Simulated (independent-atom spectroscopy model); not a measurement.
Calculated thin-foil intensities (RBEB ionisation, xraylib yields and rates) for an ideal detector. Only a fixed set of main lines is modelled (Kα, Kβ; from Sc Lℓ, Lη, Lα, Lβ1-4,6,15, Lγ1-3; from Gd Mα and Mβ, which are rough), and Siegbahn partners within 80 eV are merged at their weighted mean. Lines under 0.5 % are left out. Conditions: 100 keV beam, spectrum up to 40 keV.

**Question.** Which composition gives this spectrum?

```
energy (keV)  relative intensity
       1.291                66.2
       1.328                25.1
       3.188                 3.8
       3.437                 1.2
       3.604               100.0
       3.844                43.6
       3.915                16.6
       3.980                0.78
       4.101                12.6
       4.349                 5.6
       4.600                 3.4
       5.743                 3.6
       6.491                85.4
       6.534                 1.0
       7.204                 7.1
       7.248                37.2
       7.370                 9.9
       7.374                0.84
       7.636                14.4
       8.426                 6.5
       8.737                 4.1
      26.111                 6.1
      26.359                11.3
      29.710                 3.2
      30.393                0.62
```

In this model the signal per atom, relative to the largest, is 0.854 for the peak at 6.491, 1.00 for the peak at 3.604.

A. Dy₂Sb₅
B. DySb
C. Dy₂Sb
D. Dy₅Sb₃

**Answer.** B. Assignments: 1.291 Dy Mα1,2, 1.328 Dy Mβ, 3.188 Sb Lℓ, 3.437 Sb Lη, 3.604 Sb Lα1,2, 3.844 Sb Lβ1, 3.915 Sb Lβ3,4, 3.980 Sb Lβ6, 4.101 Sb Lβ2,15, 4.349 Sb Lγ1, 4.600 Sb Lγ2,3, 5.743 Dy Lℓ, 6.491 Dy Lα1,2, 6.534 Dy Lη, 7.204 Dy Lβ4, 7.248 Dy Lβ1, 7.370 Dy Lβ3, 7.374 Dy Lβ6, 7.636 Dy Lβ2,15, 8.426 Dy Lγ1, 8.737 Dy Lγ2,3, 26.111 Sb Kα2, 26.359 Sb Kα1, 29.710 Sb Kβ1,3, 30.393 Sb Kβ2. Intensity over signal per atom gives Dy 85.4/0.854 ≈ 100, Sb 100.0/1.00 ≈ 100, in the ratio 1 : 1.
